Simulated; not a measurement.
RbI:
```
RbI
1.0
    0.00000     3.74405     3.74405
    3.74405     0.00000     3.74405
    3.74405     3.74405     0.00000
Rb I
1 1
Direct
  0.00000   0.00000   0.00000
  0.50000   0.50000   0.50000
```

Relaxed with PBE. Special points in fractions of this cell's reciprocal vectors: Γ (0.000, 0.000, 0.000); X (0.500, 0.000, 0.500); U (0.625, 0.250, 0.625); K (0.375, 0.375, 0.750); L (0.500, 0.500, 0.500); W (0.500, 0.250, 0.750).

Question: List the band energies nearest the valence-band maximum at these points for PBE (plane waves, PAW).

Answer: In eV from the valence-band maximum; about four levels below and three above (degenerate sets whole), none deeper than 8.9 eV; points with the same levels are listed once.

| k | below | above |
|---|---|---|
| Γ | 0.00 0.00 0.00 | 3.78 6.28 6.28 6.28 |
| X | -0.61 -0.22 -0.22 | 4.89 5.70 7.82 |
| U | -0.53 -0.53 -0.27 | 5.51 6.49 7.19 |
| L | -0.98 -0.29 -0.29 | 5.64 7.06 8.19 8.19 |
| W | -0.47 -0.44 -0.44 | 6.20 6.20 6.51 |

Space group Fm-3m (rock salt). The cell was relaxed with PBE under the symmetry of its start; phonons on a q-mesh show no instability. Spin–orbit coupling is left out wherever it is not named.

Potentials: the later of the program's two PAW sets.
